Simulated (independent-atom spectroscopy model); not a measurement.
# Electron backscattering and penetration of CeTe

Material: CeTe, density 6.958 g/cm³ (from a cell in the Crystallography Open Database). Monte Carlo simulation with 6000 electron tracks, free-atom Dirac elastic cross sections and the Joy-Luo stopping power; no straggling, secondaries or channelling.

Beam tilt 45° from the normal.

```tsv
beam (keV)	backscatter coefficient	mean exit energy / beam energy	depth holding 99 % of tracks (nm)	median deposition depth (nm)	radius holding 90 % of exits (nm)
10	0.51	0.78	450	120	250
20	0.51	0.78	1300	370	740
25	0.52	0.80	1900	520	1100
```

Run: 1.9 s of CPU time on 1 thread of Intel(R) Xeon(R) Processor @ 2.60GHz (shared host), peak memory 0.87 GiB.
